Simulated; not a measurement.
Sc₃PbC (anti-perovskite)

```
Sc3PbC
1.0
    4.54601     0.00000     0.00000
    0.00000     4.54601     0.00000
    0.00000     0.00000     4.54601
Sc Pb C
3 1 1
Cartesian
  0.00000   2.27301   2.27301
  2.27301   0.00000   2.27301
  2.27301   2.27301   0.00000
  0.00000   0.00000   0.00000
  2.27301   2.27301   2.27301
```

This relaxed cell (volume V₀) is scaled evenly in all directions, its shape held. Symmetry pins the atoms to their sites.

These are r2SCAN (plane waves to 500 eV, PAW, scalar-relativistic) values and carry that method's errors. k mesh 10×10×10 (Γ-centred), Fermi-Dirac smearing 0.05 eV. The energy includes the smearing's −TS. Stress and pressure are positive under compression. Sc3PbC is run without spin polarisation. Sc3PbC was relaxed with its symmetry unable to fall. Spin-orbit coupling is left out, though Pb is heavy. This structure of Sc3PbC comes from the Materials Project and wasn't matched to a measured cell, so whether it has been observed is unchecked. ΔE is measured from the relaxed starting cell. The last digit holds for this mesh only.

```csv
V (Å³/atom),ΔE (meV/atom)
17.662,24.3
17.888,withheld
18.113,8.4
18.339,3.7
18.564,0.9
18.790,0.0
19.015,0.8
19.241,3.3
19.466,7.4
19.692,12.9
19.917,19.7
```

Q: Fit a third-order Birch-Murnaghan form (E₀, V₀, B₀, B₀′ free) to the given rows and predict ΔE at V = 17.888.

A: Least squares on the 10 given rows: ΔE = E₀ + (9V₀B₀/16)·y²·[2 + (B₀′ − 4)y], y = (V₀/V)^(2/3) − 1, with V₀ = 18.792 Å³/atom, B₀ = 103.4 GPa (160.2 GPa = 1 eV/Å³; the term in eV is multiplied by 1000), B₀′ = 4.00, E₀ = 0.00 meV/atom; root-mean-square residual 0.03 meV/atom. At 17.888 the fit gives 15.2 meV/atom; the calculation gives 15.2 meV/atom, the same to the digits shown. For the pressure the fit gives 5.6 GPa against the computed 5.6 GPa.

(A scan under strain: stresses follow from slopes of the energy per volume, elastic moduli from its curvatures.)
